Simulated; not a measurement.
The elements of this relaxed trial crystal are hidden behind letters.

```
lattice vectors (Å)
  -2.0515    2.4548    5.1202
   2.0515   -2.4548    5.1202
   2.0515    2.4548   -5.1202
fractional positions
X 0.6949 0.1949 0.5000
X 0.3051 0.8051 0.5000
Z 0.0000 0.0000 0.0000
Q 0.8212 0.8212 0.0000
Q 0.1788 0.1788 0.0000
```

Theory: DFT PBE, scalar-relativistic, plane waves, PAW. Settings of the last relaxation (5-atom cell): 420 eV, 10×10×10 k points, Gaussian smearing of 0.10 eV, no spin polarisation.

```
Space group                                 : Immm (No. 71)
Conventional cell                           : a = 4.103 Å, b = 4.910 Å, c = 10.240 Å
Volume per atom                             : 20.63 Å³
Density                                     : 2.91 g/cm³
Formation energy                            : −0.38 eV/atom
Gap on the 10×10×10 mesh of the 5-atom cell : 0 eV (a metal)
```

Energies are uncorrected and count from the elements' standard states at the same level.

Question: X is an s-block element of period 4, Z is a p-block element of period 4 and Q is a p-block element of period 2. Which elements are they?

Answer: X = Ca, Z = Ge, Q = N, so the formula is Ca2GeN2. Density times volume gives a mean mass of 2.91 × 20.63/1.6605 = 36.2 u per atom, and this set has 36.2 u. Ca has 4 N at 2.43–2.46 Å and 2 Ge at 3.16 Å; Ge has 2 N at 1.83 Å and 4 Ca at 3.16 Å; around N lie 1 Ge at 1.83 Å and 4 Ca at 2.43–2.46 Å. Other sets within the hints have nearly the same mass, so mass alone doesn't settle it; this one was computed.

Symmetry constrained the relaxation, so the result can be a saddle point. Another cell of the same search, in C2/m, lies 0.31 eV/atom lower, so this cell isn't the stable form at this level.

Time and hardware: 4 of the runs behind this (inputs of 5 to 20 atoms; 1 unconverged or failed) lasted 13 to 72 s of wall time each, on 1 to 4 threads of AMD EPYC 9R45 (Zen 5). Launch command of the longest: `dft run input.yaml --threads 4 --pin off --max-ram 10240MiB --backend cpu --events-out ev --progress --plain --runs-dir out`. The hosts were shared, so the times are rough. The program was a development build.
